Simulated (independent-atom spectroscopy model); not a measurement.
Simulated ion backscattering from a thin film (Rutherford cross sections with L'Ecuyer screening, mean atomic weights, no energy loss or resonances); ideal resolution, and atoms about as light as the ion give no peak. Conditions: 2 MeV ⁴He ions, scattering angle 160°.

Task: Which composition gives this spectrum?

```tsv
energy (keV)	relative intensity
1615	29.5
1715	55.7
1791	100.0
```

In this model the signal per atom, relative to the largest, is 0.295 for the peak at 1615, 0.557 for the peak at 1715, 1.00 for the peak at 1791.

A. PrGe₂Ru₂
B. Pr₂Ge₂Ru
C. Pr₃Ge₂Ru₂
D. PrGeRu

Result: D. Assignments: 1615 Ge, 1715 Ru, 1791 Pr. Intensity over signal per atom gives Ge 29.5/0.295 ≈ 100, Ru 55.7/0.557 ≈ 100, Pr 100.0/1.00 ≈ 100, in the ratio 1 : 1 : 1.
